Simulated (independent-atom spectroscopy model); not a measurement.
# X-ray reflectivity of Pt / MgO / Bi₂Se₃ / Al₂O₃

Simulated: specular X-ray reflectivity by Parratt recursion with Névot-Croce roughness and Henke factors; no beam divergence or background; θ is the grazing angle of incidence, not 2θ. Photon energy 6930.3 eV; layers from the top.

```
 layer  density (g/cm³)  thickness (nm)  roughness of its top (nm)
    Pt            19.48            4.31                       0.97
   MgO             3.08               4                       0.92
Bi₂Se₃             6.71            2.32                       0.77
 Al₂O₃             3.95       substrate                       0.77
```

| θ (°) | log₁₀ R |
| --- | --- |
| 0.1 | -0.02 |
| 0.15 | -0.03 |
| 0.2 | -0.04 |
| 0.25 | -0.06 |
| 0.3 | -0.08 |
| 0.35 | -0.13 |
| 0.4 | -0.18 |
| 0.45 | -0.25 |
| 0.5 | -0.34 |
| 0.55 | -0.42 |
| 0.6 | -0.51 |
| 0.65 | -0.60 |
| 0.7 | -0.70 |
| 0.75 | -0.81 |
| 0.8 | -0.94 |
| 0.85 | -1.11 |
| 0.9 | -1.30 |
| 0.95 | -1.53 |
| 1 | -1.80 |
| 1.05 | -2.12 |
| 1.1 | -2.47 |
| 1.15 | -2.85 |
| 1.2 | -3.21 |
| 1.25 | -3.50 |
| 1.3 | -3.74 |
| 1.35 | -3.99 |
| 1.4 | -4.32 |
| 1.45 | -4.60 |
| 1.5 | -4.50 |
| 1.55 | -4.25 |
| 1.6 | -4.08 |
| 1.65 | -3.99 |
| 1.7 | -3.98 |
| 1.75 | -4.01 |
| 1.8 | -4.10 |
| 1.85 | -4.23 |
| 1.9 | -4.39 |
| 1.95 | -4.58 |
| 2 | -4.81 |
| 2.05 | -5.05 |
| 2.1 | -5.32 |
| 2.15 | -5.60 |
| 2.2 | -5.90 |
| 2.25 | -6.25 |
| 2.3 | -6.66 |
| 2.35 | -7.21 |
| 2.4 | -8.11 |
| 2.45 | -8.35 |
| 2.5 | -7.78 |
| 2.55 | -7.59 |
| 2.6 | -7.58 |
| 2.65 | -7.69 |
| 2.7 | -7.92 |
| 2.75 | -8.26 |
| 2.8 | -8.67 |
| 2.85 | -8.76 |
| 2.9 | -8.53 |
| 2.95 | -8.36 |
| 3 | -8.28 |
| 3.05 | -8.28 |

The reflectivity stays below one half from 0.5° on. Away from its ends the grid shows 3 minima deeper than 0.02 in log₁₀ R, and log₁₀ R is -8.3 at 3.05°.
